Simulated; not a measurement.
CaCu5 in space group P6/mmm (No. 191; Ca on 1a, Cu on 2c, Cu on 3g) at seven volumes, PBE in a plane-wave PAW code, shape and atoms relaxed at each. One row is withheld.

```json
[
 {"V (Å³/atom)": "13.952", "P (GPa)": "10.53"},
 {"V (Å³/atom)": "14.412", "P (GPa)": "6.40"},
 {"V (Å³/atom)": "14.872", "P (GPa)": "2.93"},
 {"V (Å³/atom)": "15.332", "P (GPa)": "-0.01"},
 {"V (Å³/atom)": "15.792", "P (GPa)": "-2.49"},
 {"V (Å³/atom)": "16.252", "P (GPa)": "-4.59"},
 {"V (Å³/atom)": "16.712", "P (GPa)": "?"}
]
```

Problem. Fit the shown pressures and predict the withheld one.

Solution. P = (3/2)B₀(x^(7/2) − x^(5/2))[1 + (3/4)(B′ − 4)(x − 1)] with x = (V₀/V)^(2/3). Least squares on the six rows gives V₀ = 15.330 Å³/atom, B₀ = 89.9 GPa, B′ = 4.61. At V = 16.712, x = 0.9441 and P = -6.36 GPa. The run itself gave -6.36 GPa.

The workflow started from a Materials Project entry (that database holds measured and hypothetical structures alike); the Crystallography Open Database copy checked does not list it. Its standing as an ambient phase is unchecked. The PBE relaxation kept the symmetry of its start; of distortions, only those at the zone centre were tested. The run is not spin-polarised.

Potentials: the later of the program's two PAW sets.
